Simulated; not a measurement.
ZnSnP2 (chalcopyrite)

```
ZnSnP2
1.0
   -2.81086     2.81086     5.64074
    2.81086    -2.81086     5.64074
    2.81086     2.81086    -5.64074
Zn Sn P
2 2 4
Direct
  0.75000   0.25000   0.50000
  0.00000   0.00000   0.00000
  0.25000   0.75000   0.50000
  0.50000   0.50000   0.00000
  0.10053   0.12500   0.47553
  0.64947   0.62500   0.52447
  0.37500   0.89947   0.02447
  0.87500   0.35053   0.97553
```

This relaxed cell (volume V₀) is scaled evenly in all directions, its shape held. The atoms relax within the cell's symmetry.

The numbers are results of PBEsol (plane waves to 420 eV, PAW, scalar-relativistic), not measurements. k mesh 8×8×8 (Γ-centred), Fermi-Dirac smearing 0.05 eV. Stress and pressure are positive under compression. Relaxed ZnSnP2 has the space group of a phase filed in the COD or a table of measured cells, and wasn't matched to it further. ZnSnP2 was relaxed with its symmetry unable to fall.

At one point of the scan the stress tensor (GPa) is:

```
   3.26     0.00     0.00
   0.00     3.26     0.00
   0.00     0.00     3.30
```

Task: Which point is it?
A) V/V₀ = 0.980
B) V/V₀ = 0.950
C) V/V₀ = 0.970
D) V/V₀ = 0.960

Result: D, V/V₀ = 0.960

(A scan under strain: stresses follow from slopes of the energy per volume, elastic moduli from its curvatures.)
